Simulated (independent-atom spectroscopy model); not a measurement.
X-ray reflectivity of La₂O₃ / WO₃ / Nb₂O₅ / InP

Calculated: specular X-ray reflectivity by Parratt recursion with Névot-Croce roughness and Henke factors; no beam divergence or background; θ is the grazing angle of incidence, not 2θ. Photon energy 8047.8 eV; layers from the top.

```
layer  density (g/cm³)  thickness (nm)  roughness of its top (nm)
La₂O₃             6.28            7.03                       0.37
  WO₃             6.48            42.5                       0.59
Nb₂O₅             4.45              19                       0.53
  InP             4.81       substrate                       0.25
```

| θ (°) | log₁₀ R |
| --- | --- |
| 0.06 | -0.02 |
| 0.07 | -0.03 |
| 0.08 | -0.03 |
| 0.09 | -0.03 |
| 0.1 | -0.04 |
| 0.11 | -0.04 |
| 0.12 | -0.05 |
| 0.13 | -0.05 |
| 0.14 | -0.06 |
| 0.15 | -0.06 |
| 0.16 | -0.07 |
| 0.17 | -0.07 |
| 0.18 | -0.08 |
| 0.19 | -0.08 |
| 0.2 | -0.09 |
| 0.21 | -0.10 |
| 0.22 | -0.11 |
| 0.23 | -0.11 |
| 0.24 | -0.12 |
| 0.25 | -0.13 |
| 0.26 | -0.15 |
| 0.27 | -0.16 |
| 0.28 | -0.18 |
| 0.29 | -0.20 |
| 0.3 | -0.23 |
| 0.31 | -0.27 |
| 0.32 | -0.33 |
| 0.33 | -0.45 |
| 0.34 | -0.64 |
| 0.35 | -0.73 |
| 0.36 | -0.84 |
| 0.37 | -1.01 |
| 0.38 | -1.08 |
| 0.39 | -1.07 |
| 0.4 | -1.10 |
| 0.41 | -1.21 |
| 0.42 | -1.35 |
| 0.43 | -1.42 |
| 0.44 | -1.37 |
| 0.45 | -1.34 |
| 0.46 | -1.39 |
| 0.47 | -1.52 |
| 0.48 | -1.67 |
| 0.49 | -1.71 |
| 0.5 | -1.65 |
| 0.51 | -1.61 |
| 0.52 | -1.64 |
| 0.53 | -1.73 |
| 0.54 | -1.85 |
| 0.55 | -1.94 |

The reflectivity stays below one half from 0.32° on. Away from its ends the grid shows 2 minima deeper than 0.02 in log₁₀ R, and log₁₀ R is -1.9 at 0.55°.
